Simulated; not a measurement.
RaIn2 (MoSi2-type structure)

The computed numbers are results of PBEsol, scalar-relativistic (no spin polarisation) in a plane-wave PAW code at 600 eV, Γ-centred 12×12×12 mesh, 0.05 eV Gaussian smearing. The datasets are the program's generated set soft_2.

```yaml
crystal:
  lattice:
    - [-1.96131, 1.96131, 6.49740]
    - [1.96131, -1.96131, 6.49740]
    - [1.96131, 1.96131, -6.49740]
  atoms:
    - { symbol: Ra, position: [0.00000, 0.00000, 0.00000] }
    - { symbol: In, position: [0.30859, 0.30859, 0.00000] }
    - { symbol: In, position: [0.69141, 0.69141, 0.00000] }
```

This is a trial structure made by placing the elements on a prototype's sites, so it needn't be the stable form.

Q: Which orbitals carry the states at the Fermi level, and how many states are there?

A: Within 0.1 eV of it: In 5p 86 %, In 5s 9 % (shares among the projected shells). The density of states at the Fermi level is about 1.7 states/eV per cell, averaged over 0.3 eV.

Density of states (tetrahedra, averaged over 0.5 eV; states/eV per cell of 3 atoms; energy in eV from the Fermi level; projections on Löwdin-orthogonalised atomic orbitals, summed over sites):

```
    E  total  In 5p  In 5s  Ra 7s  Ra 6p
-6.60   0.67   0.22   0.38   0.03   0.03
-6.10   0.69   0.24   0.39   0.02   0.03
-5.60   0.73   0.27   0.42   0.01   0.02
-5.10   0.63   0.22   0.38   0.01   0.01
-4.60   0.86   0.27   0.53   0.02   0.02
-4.10   1.20   0.32   0.77   0.06   0.02
-3.60   1.80   0.40   1.18   0.11   0.05
-3.10   0.32   0.10   0.19   0.01   0.01
-2.60   0.03   0.02   0.00   0.00   0.00
-2.10   0.69   0.54   0.04   0.06   0.01
-1.60   1.95   1.47   0.17   0.14   0.04
-1.10   1.75   1.26   0.19   0.12   0.04
-0.60   2.05   1.46   0.24   0.09   0.05
-0.10   1.98   1.46   0.15   0.08   0.04
 0.40   1.75   1.16   0.16   0.10   0.02
 0.90   2.19   0.96   0.18   0.21   0.02
 1.40   2.61   1.30   0.20   0.17   0.02
 1.90   2.13   1.19   0.13   0.10   0.02
 2.40   2.20   1.10   0.11   0.09   0.01
 2.90   1.95   0.75   0.15   0.08   0.01
```

Spin–orbit coupling, which matters for such heavy elements, is left out.

Time and hardware: the PBEsol single point behind this (3 atoms in its input) needed 51 s on 4 threads (processor not recorded). The program was a development build.
